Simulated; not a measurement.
A starting guess for GePt:

```
CELL_PARAMETERS angstrom
      5.71900     0.00000     0.00000
      0.00000     3.69700     0.00000
      0.00000     0.00000     6.08400
ATOMIC_POSITIONS crystal
  Pt 0.99950 0.25000 0.19080
  Pt 0.50050 0.75000 0.69080
  Pt 0.49950 0.25000 0.30920
  Pt 0.00050 0.75000 0.80920
  Ge 0.18500 0.25000 0.59000
  Ge 0.31500 0.75000 0.09000
  Ge 0.68500 0.25000 0.91000
  Ge 0.81500 0.75000 0.41000
```

### Question
What pressure and largest force component does LDA in a plane-wave PAW code find here?

### Answer
-2.7 GPa and 0.07 eV/Å.

### Question
Cell and atoms are relaxed under the start's symmetry. What changes?

### Answer
The volume shrinks by 1.4 % and the energy changes by -2 meV/atom; space group Pnma. Structure at the end of this first relaxation, on a coarse k-mesh:
```
CELL_PARAMETERS angstrom
      5.71501     0.00000     0.00000
      0.00000     3.67639     0.00000
      0.00000     0.00000     6.03690
ATOMIC_POSITIONS crystal
  Pt 0.99974 0.25000 0.19155
  Pt 0.50026 0.75000 0.69155
  Pt 0.49974 0.25000 0.30845
  Pt 0.00026 0.75000 0.80845
  Ge 0.18551 0.25000 0.58850
  Ge 0.31449 0.75000 0.08850
  Ge 0.68551 0.25000 0.91150
  Ge 0.81449 0.75000 0.41150
```

The LDA relaxation kept the symmetry of its start. No spin polarisation was allowed. Scalar-relativistic: spin–orbit coupling is off unless named, which matters more the heavier the elements.

Potentials: the later of the program's two PAW sets.
